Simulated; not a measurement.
WC:
```
CELL_PARAMETERS angstrom
      0.00000     2.33039     2.33039
      2.33039     0.00000     2.33039
      2.33039     2.33039     0.00000
ATOMIC_POSITIONS crystal
  W  0.00000 0.00000 0.00000
  C  0.25000 0.25000 0.25000
```

This is the PBEsol-relaxed structure.

**Question.** All from PBEsol in a plane-wave PAW code, unless another level is named. Give the electronic character.

**Answer.** metallic (no gap).

**Question.** Give the formation energy from the elements (no fitted shifts).

**Answer.** 0.53 eV/atom.

**Question.** Predict the density of states at the Fermi level.

**Answer.** 0.52 states/eV per atom (mean over ±0.08 eV).

**Question.** Give the gap with spin–orbit coupling.

**Answer.** none (metallic).

Space group F-43m (zinc blende). The start of the workflow was typed in or built on a structure type; neither database checked (COD, Materials Project) lists it. It is not the phase usual at ambient conditions (space group No. 187). The PBEsol relaxation kept the symmetry of its start; of distortions, only those at the zone centre were tested. The run is not spin-polarised. Its formation energy is positive at this level, so the cell may be metastable or incomplete. The references are the lowest solids computed at this level, not always the standard phases. Scalar-relativistic: spin–orbit coupling is off unless named, which matters more the heavier the elements.

Potentials: the earlier of the program's two PAW sets. The files were generated under PBE; for other functionals the program regenerates the frozen cores, and for LDA and PBEsol the local potential too.
